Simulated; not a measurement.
## Ta₃Sn: reading a single point

```xyz
8
Lattice="5.2049 0.0000 0.0000 0.0000 5.2049 0.0000 0.0000 0.0000 5.2049" Properties=species:S:1:pos:R:3 pbc="T T T"
Sn    0.0000    0.0000    0.0000
Sn    2.6025    2.6025    2.6025
Ta    1.3012    0.0000    2.6025
Ta    2.6025    3.9037    0.0000
Ta    3.9037    0.0000    2.6025
Ta    2.6025    1.3012    0.0000
Ta    0.0000    2.6025    3.9037
Ta    0.0000    2.6025    1.3012
```

Method: r2SCAN, no spin polarisation; PAW, plane waves to 500 eV, 7×7×7 Γ-centred mesh, fermi-dirac occupations (width 0.1 eV), atoms fixed.

**Question.** Give the Bader charges.

**Answer.** Bader charges in e: Ta +0.29, Sn -0.88. In the mean Ta gives up most and Sn takes most.

**Question.** What does the stress say?

**Answer.** The pressure is 10.7 GPa (compression positive), so with the atoms held at these fractions the cell would first expand.

**Question.** Is it stable against the elements?

**Answer.** -0.06 eV an atom against the elements' usual phases (free molecules for gases, crystals otherwise, with no correction for O₂ or N₂), so it is bound against them; other compounds may still compete. Relaxing would lower it.

**Question.** Metal or insulator?

**Answer.** It is a metal, with about 8.4 states/eV a cell as the mean within 0.25 eV of the Fermi level, mostly Ta d (86 %).

**Question.** Describe some of the short contacts.

**Answer.** Ta–Ta at 2.60 Å: least valence density 0.50 e/Å³ and ELF 0.36 there. Sn–Ta at 2.91 Å: least valence density 0.26 e/Å³ and ELF 0.23 there. Both are smooth PAW fields, read partly inside the augmentation spheres.

Origin: a known structure type with other elements, at an estimated volume, so it need not be a known compound. Caveats: many states at the Fermi level without spin polarisation, so a magnetic state may lie lower.

The run behind this (8 atoms in its input) took 2.7 min on one thread (processor not recorded). The program was a development build.
